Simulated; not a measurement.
TeO$_{2}$:
```xyz
12
Lattice="4.2952 0.0000 0.0000 0.0000 4.9404 0.0000 0.0000 0.0000 8.5650" Properties=species:S:1:pos:R:3 pbc="T T T"
Te     1.5582     0.1397     5.1526
Te     0.5894     4.8007     0.8701
Te     3.7058     2.3305     3.4124
Te     2.7370     2.6099     7.6949
O      3.3417     0.6939     4.6256
O      3.1011     4.2464     0.3431
O      1.1941     1.7762     3.9394
O      0.9535     3.1641     8.2219
O      0.7755     3.8089     2.4434
O      1.3721     1.1314     6.7259
O      2.9231     3.6016     6.1216
O      3.5197     1.3388     1.8391
```

Cartesian axes are those of the cell as given.

**Question.** Give the high-frequency dielectric tensor and the Born effective charge tensors of the independent atoms from DFPT, DFT-PBEsol with PAW potentials.

**Answer.** 
ε∞:
```
5.50  0.00  0.00
0.00  5.06  0.00
0.00  0.00  5.71
```
Z* of atom 1 (Te), rows: field, columns: displacement, in e:
```
 4.78  -1.09   0.66
-1.07   4.25  -0.32
 0.21  -1.39   4.97
```
Z* of atom 5 (O), rows: field, columns: displacement, in e:
```
-3.36  -0.87   0.62
-0.12  -1.86   0.50
 0.81   1.59  -1.91
```
Z* of atom 9 (O), rows: field, columns: displacement, in e:
```
-1.41  -0.27   0.08
-0.73  -2.39   1.21
 0.52   1.49  -3.07
```

Space group P2_12_12_1. The first step of the workflow began from a Materials Project structure, measured or hypothetical; the Crystallography Open Database files this formula in space group No. 19, but the cells were not matched. Its standing as an ambient phase is unchecked. The PBEsol relaxation kept the symmetry of its start; whether a distortion lowers the energy is not shown. Scalar-relativistic: spin–orbit coupling is off unless named, which matters more the heavier the elements.

Potentials: the earlier of the program's two PAW sets. The files were generated under PBE; for other functionals the program regenerates the frozen cores, and for LDA and PBEsol the local potential too.
